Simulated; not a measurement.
IrPt3 under strains and displacements

Theory: DFT PBEsol, scalar-relativistic, plane waves, PAW.

Settings: cutoff 420 eV, Γ-centred mesh 10×10×10 on the computed 4-atom cell, Gaussian smearing of 0.10 eV; no spin polarisation.

Reference cell:

```
Ir Pt
1.0
     3.95125    0.00000    0.00000
     0.00000    3.95125    0.00000
     0.00000    0.00000    3.95125
Ir Pt
1 3
Direct
  0.00000 0.00000 0.00000
  0.00000 0.50000 0.50000
  0.50000 0.00000 0.50000
  0.50000 0.50000 0.00000
```

Each variant moves atoms of this cell by the vectors given, if any (Å), and then applies a symmetric strain (tensor components, Cartesian axes). The reference cell isn't relaxed at this level. Energies are per atom at zero smearing, counted from the lowest variant. Pressure is positive in compression.

1. strain (xx yy zz yz xz xy, %) -3.47 5.53 5.53 0.00 0.00 0.00; moves: Pt3 (-0.212, 0.000, 0.000); Pt4 (0.212, 0.000, 0.000)
2. strain (xx yy zz yz xz xy, %) -0.03 0.08 0.08 -1.91 -6.00 -6.00; moves: Ir1 (0.000, 0.065, -0.065); Pt2 (0.000, 0.042, -0.042); Pt3 (0.008, 0.011, 0.118); Pt4 (-0.008, -0.118, -0.011)
3. strain (xx yy zz yz xz xy, %) -2.23 -2.23 -2.23 0.00 0.00 0.00
4. strain (xx yy zz yz xz xy, %) -0.76 -0.76 -0.76 0.00 0.00 0.00
5. strain (xx yy zz yz xz xy, %) -2.46 -1.65 -2.84 2.00 0.67 -0.61; moves: Ir1 (-0.018, -0.125, -0.176); Pt2 (0.116, 0.040, -0.156); Pt3 (-0.256, -0.022, 0.222); Pt4 (0.159, 0.106, 0.110)
6. strain (xx yy zz yz xz xy, %) -2.86 -2.12 -1.82 3.00 0.61 -1.58; moves: Ir1 (-0.046, -0.044, 0.007); Pt2 (0.017, -0.115, -0.003); Pt3 (0.062, 0.111, -0.040); Pt4 (-0.033, 0.047, 0.036)

```
result  ΔE (meV/atom) P (GPa) largest force (eV/Å)
     A          583.9    35.68                  8.17
     B            0.0    -5.71                  0.00
     C          253.3     1.33                  2.13
     D          264.0   -21.08                  1.50
     E          137.6    15.02                  3.29
     F            4.1     8.46                  0.00
```

Task: Which variant gave which result?

Result: A is 5, B is 4, C is 2, D is 1, E is 6, F is 3.

Spin–orbit coupling is left out, which can shift energies with elements as heavy as these.

Time and hardware: 6 timed runs behind this (PBEsol single point; inputs of 4 atoms) needed 2 to 26 s of wall time each (median 11 s), on one thread (processor not recorded). The program was a development build.
